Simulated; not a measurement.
Consider the following.

PbO$_{2}$:
Space group P4₂/mnm (No. 136); a = b = 4.999 Å, c = 3.410 Å, α = β = γ = 90.00°

```csv
atom,site,symmetry,x,y,z
Pb,2a,m.mm,0.0000,0.0000,0.0000
O,4f,m.2m,0.3076,0.3076,0.0000
```

This is the PBEsol-relaxed structure.

Problem. All from PBEsol (plane waves, PAW), unless another level is named. Give the electronic character.

Solution. metallic (no gap).

Problem. Give the formation energy from the elements (no fitted shifts).

Solution. -0.83 eV/atom.

Problem. What about the density of states at the Fermi level?

Solution. 0.05 states/eV per atom (mean over ±0.08 eV).

Space group P4_2/mnm (rutile). The cell was relaxed with PBEsol under the symmetry of its start; of distortions, only those at the zone centre were tested. A small band overlap can be real or an error of a semilocal functional. The references are the lowest solids computed at this level, not always the standard phases (solids in place of the gases). Scalar-relativistic: spin–orbit coupling is off unless named, which matters more the heavier the elements.

Potentials: the later of the program's two PAW sets.
